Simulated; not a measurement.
Energy ranking of Ga2SnO structures

Level of theory: DFT PBE, scalar-relativistic, plane waves, PAW. Settings: cutoff 420 eV, Γ-centred meshes spaced at most about 0.3 Å⁻¹, and about 0.25 Å⁻¹ or finer for metals (2π included), Gaussian smearing. No spin polarisation.

Energies over the elements count from the elements' standard structures at the same level (O₂ as a molecule), with no fitted energy shifts. The references include grey tin.

All energies are static (0 K, no zero-point motion). The comparison covers the computed candidates alone.

Invented guesses were relaxed alike, and ends that match in structure were merged. ΔE counts from the first row. Coordination counts Ga or Sn atoms around O (for each partner element, those within 1.25 times its shortest distance or 1.15 times the sum of covalent radii, where it is the nearest in units of that sum or under 1.3; the shortest distance is added where it is long for a bond). The ends were matched against large subsets of the Crystallography Open Database and the Materials Project, so a missing match doesn't prove that a structure is unreported.

| # | reached from | type and space group | atoms | Å³/atom | coordination | ΔE (meV/atom) | gap on mesh (eV) | in databases |
| --- | --- | --- | --- | --- | --- | --- | --- | --- |
| 1 | InGaSe2 type (I4cm), changed on relaxing | I4/mcm (No. 140) | 8 | 19.8 | O 4 | 0 | 0.00 | no match |
| 2 | LiBiO2 type (P4/nmm) | P4/nmm (No. 129) | 8 | 19.5 | O 4 | 24 | 0.00 | no match |
| 3 | a cell proposed by chemical analogy | P-4m2 (No. 115) | 4 | 19.6 | O 4 | 90 | 0.00 | no match |
| 4 | Ti2NiPd type (Pmm2) | Pmm2 (No. 25) | 4 | 19.8 | O 4 | 108 | 0.00 | no match |
| 5 | TlGaTe2 type (I4/mcm) | I4/mcm (No. 140) | 8 | 19.4 | O 4 | 144 | 0.00 | no match |
| 6 | random cell | P4/mmm (No. 123) | 4 | 22.9 | O 2 | 216 | 0.00 | no match |
| 7 | Pr2CuAg type (P4/mmm) | P4/mmm (No. 123) | 4 | 18.3 | O 8 from 2.5 Å | 445 | 0.00 | no match |

The lowest: Space group I4/mcm (No. 140), tetragonal, a = 7.380 Å, c = 5.812 Å. Ga is surrounded by 2 O at 2.09 Å and 2 Sn at 2.84 Å; around Sn lie 4 Ga at 2.84 Å and 2 Sn at 2.91 Å; O is surrounded by 4 Ga at 2.09 Å. Its energy over the elements is −0.64 eV/atom. It lies below the elements, which doesn't yet make it stable against other compounds or structures. An observed structure of this formula, if there is one, may be missing.

Space group I4/mcm (No. 140). a = 7.380 Å, b = 7.380 Å, c = 5.812 Å, α = 90.00°, β = 90.00°, γ = 90.00°
```csv
atom,site,symmetry,x,y,z
Ga,8h,m.2m,0.8564,0.3564,0.0000
Sn,4c,4/m..,0.0000,0.0000,0.0000
O,4b,-42m,0.0000,0.5000,0.7500
```

The second: Space group P4/nmm (No. 129), tetragonal, a = 3.873 Å, c = 10.393 Å. Ga on its first site is surrounded by 4 O at 2.09 Å and 1 Sn at 2.69 Å; Ga on its second site is surrounded by 5 Sn at 2.80–2.86 Å; around Sn lie 6 Ga at 2.69–2.86 Å; O has 4 Ga at 2.09 Å and 4 O at 2.74 Å. Counting Ga or Sn atoms around O, the first and the second both have O 4. Cells relaxed within their symmetry can be saddle points.

```xyz
8
Lattice="3.8727 0.0000 0.0000 0.0000 3.8727 0.0000 0.0000 0.0000 10.3933" Properties=species:S:1:pos:R:3 pbc="T T T"
Ga    1.9364    0.0000    5.9877
Ga    0.0000    1.9364    4.4056
Ga    0.0000    1.9364    9.2527
Ga    1.9364    0.0000    1.1406
Sn    1.9364    0.0000    8.6731
Sn    0.0000    1.9364    1.7202
O     1.9364    1.9364    5.1966
O     0.0000    0.0000    5.1966
```

Some candidate types were left out of the draw beforehand, so a known form may be missing.
